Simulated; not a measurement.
ZnF2:
```xyz
6
Lattice="4.8008 0.0000 0.0000 0.0000 4.8008 0.0000 0.0000 0.0000 3.1752" Properties=species:S:1:pos:R:3 pbc="T T T"
Zn     0.0000     0.0000     0.0000
Zn     2.4004     2.4004     1.5876
F      1.4612     1.4612     0.0000
F      0.9392     3.8616     1.5876
F      3.3396     3.3396     0.0000
F      3.8616     0.9392     1.5876
```

x, y and z are the axes in which the lattice vectors are written.

**Question.** Give the high-frequency dielectric tensor and the Born effective charge tensors of the independent atoms from DFPT, PBE (plane waves, PAW).

**Answer.** 
ε∞:
```
2.53  0.00  0.00
0.00  2.53  0.00
0.00  0.00  2.64
```
Z* of atom 1 (Zn), rows: field, columns: displacement, in e:
```
2.26  0.17  0.00
0.17  2.26  0.00
0.00  0.00  2.45
```
Z* of atom 3 (F), rows: field, columns: displacement, in e:
```
-1.13  -0.43   0.00
-0.43  -1.13   0.00
 0.00   0.00  -1.23
```

Static charges for comparison (Bader): Zn1 +1.48, F3 -0.74 e. Born charges measure polarisation by displacement and can exceed these by far.

Space group P4_2/mnm (rutile). Symmetry was held in the PBE relaxation; phonons on a q-mesh show no instability.

Potentials: the later of the program's two PAW sets.
